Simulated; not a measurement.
K2MoSO3 — ⁴¹K nuclear quadrupole resonance

Cell: a computed structure from the Materials Project (it need not be an observed phase), taken as it stands.

```cif
data_K2MoSO3
_symmetry_space_group_name_H-M 'C2/m'
_symmetry_Int_Tables_number 12
_cell_length_a 13.0622
_cell_length_b 6.2452
_cell_length_c 7.8655
_cell_angle_alpha 90.000
_cell_angle_beta 109.767
_cell_angle_gamma 90.000
loop_
_atom_site_label
_atom_site_type_symbol
_atom_site_symmetry_multiplicity
_atom_site_Wyckoff_symbol
_atom_site_fract_x
_atom_site_fract_y
_atom_site_fract_z
K1 K 4 i 0.5078 0.0000 0.7946
K3 K 4 i 0.8263 0.0000 0.2702
Mo Mo 4 i 0.8495 0.0000 0.7916
S S 4 i 0.6788 0.0000 0.5875
O9 O 4 i 0.9477 0.0000 0.6797
O11 O 8 j 0.3662 0.7359 0.9279
```

One atom of each set is listed; the run and its k-mesh use a cell of 14 atoms with edges of 7.24, 7.24, 7.87 Å.

The numbers come from a DFT calculation (r2SCAN, plane waves and PAW, scalar-relativistic, 500 eV cutoff, Γ-centred 4×4×3 k-points, Fermi–Dirac smearing 0.02 eV).

⁴¹K: I = 3/2, Q = 73.40 mb (year-2017 value). Static lattice, zero field.

Q: At which frequencies do the ⁴¹K NQR lines lie?

A: For I = 3/2 there is one line, ν = (|C_Q|/2)(1 + η²/3)^½.

| site | atoms | V_zz (10²¹ V/m²) | C_Q (MHz) | η | line frequencies (MHz) |
| --- | --- | --- | --- | --- | --- |
| K1 | 2 | -0.80 | -1.42 | 0.42 | 0.729 |
| K3 | 2 | -0.98 | -1.73 | 0.71 | 0.936 |

Q: And for ³⁹K (I = 3/2, Q = 60.30 mb) on K3?

A: C_Q scales with Q to -1.42 MHz, with lines at 0.769 MHz.

The largest force is 1.4 eV/Å, so the atoms aren't at the calculated equilibrium and relaxing them would move these values.

The run behind this (14 atoms in its input) took 73 s of wall time on one thread of Intel Xeon Platinum 8259CL (Skylake/Cascade Lake), with a peak memory of 1.5 GiB. Command: `dft run input.yaml --threads 1 --pin off --max-ram 2560MiB --backend cpu --events-out ev --progress --plain --runs-dir out`. The host was shared, so the time is rough. The program was a development build.
